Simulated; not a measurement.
# Is this Hf3B stable against decomposition?

These are results of an electronic-structure code, DFT PBE, scalar-relativistic, plane waves, PAW, not measurements. Settings: cutoff 420 eV, Γ-centred meshes spaced at most about 0.3 Å⁻¹, and about 0.25 Å⁻¹ or finer for metals (2π included), Gaussian smearing. No spin polarisation.

The zero of energy is the elements' standard structures at the same level; no fitted shifts are applied.

These are static total energies at zero pressure. These runs have no spin–orbit coupling, which can matter for Hf.

The competitors are the elements and 4 reference phases of this chemical system (from databases or known types: HfB, HfB12, HfB2, HfB3), relaxed at the same level; other known phases may be missing.

The candidate was reached from: random cell.

```cif
data_structure
_symmetry_space_group_name_H-M 'P4/mmm'
_symmetry_Int_Tables_number 123
_cell_length_a 4.6617
_cell_length_b 4.6617
_cell_length_c 3.9054
_cell_angle_alpha 90.000
_cell_angle_beta 90.000
_cell_angle_gamma 90.000
_cell_volume 84.87
loop_
_atom_site_label
_atom_site_type_symbol
_atom_site_symmetry_multiplicity
_atom_site_Wyckoff_symbol
_atom_site_fract_x
_atom_site_fract_y
_atom_site_fract_z
_atom_site_occupancy
Hf1 Hf 2 f 0.50000 0.00000 0.00000 1
Hf2 Hf 1 d 0.50000 0.50000 0.50000 1
B1 B 1 a 0.00000 0.00000 0.00000 1
```

Q: Into what would it decompose?

A: Its formation energy is 0.737 eV/atom. The lowest competing mixture at this composition is this:

| phase | space group | source | share of atoms | ΔE_f (eV/atom) |
| --- | --- | --- | --- | --- |
| Hf | - | element | 0.6250 | -0.0012 |
| HfB2 | P6/mmm (No. 191) | COD | 0.3750 | -1.008 |

The lowest database cell of Hf (-0.0012) lies slightly below the reference, hence the non-zero entry.

The mixture lies at -0.379 eV/atom, and the candidate lies 1.12 eV/atom above it. The candidate matches no cell in the subsets of the Crystallography Open Database and the Materials Project at hand. The margin is far too high for a likely synthesis.
